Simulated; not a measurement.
Relaxed-ion elastic tensor of PbS (rock salt, Fm-3m) in GPa (Voigt order), PBEsol (plane waves, PAW); density 7.73 g/cm³, 25.71 Å³ per atom.

```
  102   31.3   46.8  -21.9    0.0    0.0
 31.3    102   46.8   21.9    0.0    0.0
 46.8   46.8   86.7    0.0    0.0    0.0
-21.9   21.9    0.0   50.9    0.0    0.0
  0.0    0.0    0.0    0.0   50.9  -21.9
  0.0    0.0    0.0    0.0  -21.9   35.5
```

### Question
Is the crystal mechanically stable?

### Answer
Yes: the smallest eigenvalue of C is 20.0 GPa.

### Question
Work out the Voigt, Reuss and Hill averages.

### Answer
K_V = 60.1, K_R = 60.1, K_H = 60.1; G_V = 38.5, G_R = 27.7, G_H = 33.1 GPa.

### Question
Give Young's modulus, Poisson's ratio, Pugh's ratio and the universal anisotropy index.

### Answer
E = 9KG/(3K + G) = 84.0 GPa; ν = 0.27; K/G = 1.81 (near the Pugh limit of 1.75, no verdict); A_U = 5G_V/G_R + K_V/K_R − 6 = 1.94.

### Question
Estimate the sound speeds and the Debye temperature.

### Answer
v_l = √((K + 4G/3)/ρ) = 3670 m/s, v_t = √(G/ρ) = 2070 m/s, mean 2300 m/s; Θ = (h/k)(3n/4πV)^(1/3) v_m = 232 K.

The cell was relaxed with PBEsol under the symmetry of its start. Scalar-relativistic: spin–orbit coupling is off unless named, which matters more the heavier the elements.

Potentials: the earlier of the program's two PAW sets. The files were generated under PBE; for other functionals the program regenerates the frozen cores, and for LDA and PBEsol the local potential too.
